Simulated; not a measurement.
A starting guess for EuS:

```yaml
crystal:
  lattice:
    - [0.00000, 2.97850, 2.97850]
    - [2.97850, 0.00000, 2.97850]
    - [2.97850, 2.97850, 0.00000]
  atoms:
    - { symbol: Eu, position: [0.00000, 0.00000, 0.00000], spin: 7.0 }
    - { symbol: S, position: [0.50000, 0.50000, 0.50000] }
```

Task: What pressure does PBEsol (plane waves, PAW) find here?

Result: -5.5 GPa.

Task: Cell and atoms are relaxed under the start's symmetry. What changes?

Result: The volume shrinks by 10.9 % and the energy changes by -56 meV/atom; space group Fm-3m. Structure at the end of this first relaxation, on a coarse k-mesh:
```yaml
crystal:
  lattice:
    - [0.00000, 2.86617, 2.86617]
    - [2.86617, 0.00000, 2.86617]
    - [2.86617, 2.86617, 0.00000]
  atoms:
    - { symbol: Eu, position: [0.00000, 0.00000, 0.00000] }
    - { symbol: S, position: [0.50000, 0.50000, 0.50000] }
```

Symmetry was held in the PBEsol relaxation. The runs shown start from the moments given; the last run of the workflow is ferromagnetic, chosen from 3 collinear starts compared on coarse meshes (ties went to the first, and starts can fall back to one state), not a proven ground state. The 4f shell is in the valence, and the state reached may lie above the lowest one. No Hubbard U is applied, and the relaxed cell comes out metallic, whereas real EuS is a ferromagnetic semiconductor; the shrinkage belongs to this metallic state and is no guide to the real crystal's volume. Scalar-relativistic: spin–orbit coupling is off unless named, which matters more the heavier the elements.

Potentials: the later of the program's two PAW sets.
